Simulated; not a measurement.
Consider the following.

CsCl:
```cif
data_Cl4Cs4
_chemical_formula_sum 'Cs4 Cl4'
_space_group_name_H-M_alt 'Fm-3m'
_space_group_IT_number 225
_space_group_name_Hall '-F 4 2 3'
_cell_length_a 7.00658
_cell_length_b 7.00658
_cell_length_c 7.00658
_cell_angle_alpha 90.000
_cell_angle_beta 90.000
_cell_angle_gamma 90.000
loop_
_atom_site_label
_atom_site_type_symbol
_atom_site_symmetry_multiplicity
_atom_site_Wyckoff_symbol
_atom_site_fract_x
_atom_site_fract_y
_atom_site_fract_z
_atom_site_occupancy
Cs1 Cs 4 a 0.00000 0.00000 0.00000 1
Cl1 Cl 4 b 0.50000 0.50000 0.50000 1
```
(The calculation used a cell of 2 atoms; values per cell refer to that cell.)

This is the r²SCAN-relaxed structure.

All from plane-wave PAW r²SCAN, unless another level is named. Estimate the HSE06 gap on the r²SCAN cell.

6.17 eV.

What about the formation energy from the elements (no fitted shifts)?

-2.19 eV/atom.

And the conduction-band minimum?

at Γ.

What about the weight of the conduction-edge state by species (Voronoi cells)?

Cs 51 %, Cl 49 %.

The first step of the workflow began from a Materials Project structure, measured or hypothetical; the Crystallography Open Database files this formula in space group No. 225, but the cells were not matched. It is not the phase usual at ambient conditions (space group No. 221). The r²SCAN relaxation kept the symmetry of its start; its stability against distortions is not shown here. The references are the lowest solids computed at this level, not always the standard phases (solids in place of the gases). Scalar-relativistic: spin–orbit coupling is off unless named, which matters more the heavier the elements.

Potentials: the later of the program's two PAW sets.
